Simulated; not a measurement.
A: PbTe (rock salt), a = 6.535 Å, b = 6.535 Å, c = 6.535 Å, α = 90.00°, β = 90.00°, γ = 90.00°
B: Pt (fcc, Cu type), a = 3.940 Å, b = 3.940 Å, c = 3.940 Å, α = 90.00°, β = 90.00°, γ = 90.00°
C: Pd (fcc, Cu type), a = 3.908 Å, b = 3.908 Å, c = 3.908 Å, α = 90.00°, β = 90.00°, γ = 90.00°
D: hypothetical YbSi2 (fluorite), a = 6.4315 Å, b = 6.4315 Å, c = 6.4315 Å, α = 90.00°, β = 90.00°, γ = 90.00°

Scan: energy against volume (even scaling of the relaxed cell, symmetry kept). All come from one method, each on a k mesh of its own. All were relaxed with their symmetry unable to fall. Pd is run without spin polarisation. Pt is run without spin polarisation. Spin-orbit coupling is left out. YbSi2 is run without spin polarisation. YbSi2 was placed on the fluorite prototype; in this space group it isn't among the measured cells at hand, so it is a hypothetical phase, unless it forms under other conditions. The f-shell state is unchecked: a lower one may exist. (This holds for the magnetic or f-shell members.)

Q: Order them by bulk modulus (fitted) (highest first) at the level r2SCAN (plane waves to 500 eV, PAW, scalar-relativistic).

A: B (271 GPa), C (185 GPa), D (53.5 GPa), A (42.1 GPa)

(Under strain, the slope of the energy per volume gives the stress and its curvature an elastic modulus.)
